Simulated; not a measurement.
**Is this FeCoGe₂ stable against decomposition?**

Theory: DFT PBE, scalar-relativistic, plane waves, PAW. All cells share a 420 eV cutoff and Γ-centred k meshes spaced at most about 0.3 Å⁻¹ (about 0.25 or finer for metals, 2π included). Spin is collinear in cells that carry moments; the others ran without spin or lost their moments.

The zero of energy is the elements' standard structures at the same level; no fitted shifts are applied.

All energies are static (0 K, no zero-point motion). For metals, differences of a few meV/atom aren't resolved. The magnetic state reached may not be the lowest.

The competitors are the elements and 22 reference phases of this chemical system (from databases or known types, among them Co2Ge, Co3Ge2, Co4Ge, CoGe, CoGe2, CoGe3, Fe13Co3, Fe13Ge3), relaxed at the same level; other known phases may be missing.

The candidate was reached from: Co/Fe ordered on a cell of FeGe.

```cif
data_structure
_symmetry_space_group_name_H-M 'P2_1'
_symmetry_Int_Tables_number 4
_cell_length_a 4.6588
_cell_length_b 4.6420
_cell_length_c 4.6615
_cell_angle_alpha 90.000
_cell_angle_beta 90.217
_cell_angle_gamma 90.000
_cell_volume 100.81
loop_
_atom_site_label
_atom_site_type_symbol
_atom_site_symmetry_multiplicity
_atom_site_Wyckoff_symbol
_atom_site_fract_x
_atom_site_fract_y
_atom_site_fract_z
_atom_site_occupancy
Ge1 Ge 2 a 0.41094 0.16192 0.16055 1
Ge2 Ge 2 a 0.91291 0.83917 0.33928 1
Fe1 Fe 2 a 0.11702 0.86650 0.86781 1
Co1 Co 2 a 0.61553 0.13241 0.63194 1
```

Problem. Where does it stand against these competitors?

Solution. Not stable. Its formation energy is -0.145 eV/atom. The lowest competing mixture at this composition is this:

```tsv
phase	space group	source	share of atoms	ΔE_f (eV/atom)
CoGe	C2/m (No. 12)	Materials Project	0.5000	-0.205
FeGe	P6/mmm (No. 191)	Materials Project	0.5000	-0.122
```

The mixture lies at -0.163 eV/atom, and the candidate lies 18 meV/atom above it (19 meV/atom from unrounded values). The candidate matches no cell in the subsets of the Crystallography Open Database and the Materials Project at hand. That margin is within the range where metastable phases are often made. Whether it is a true minimum wasn't tested by phonons. It carries parallel moments up to 0.9 μB.
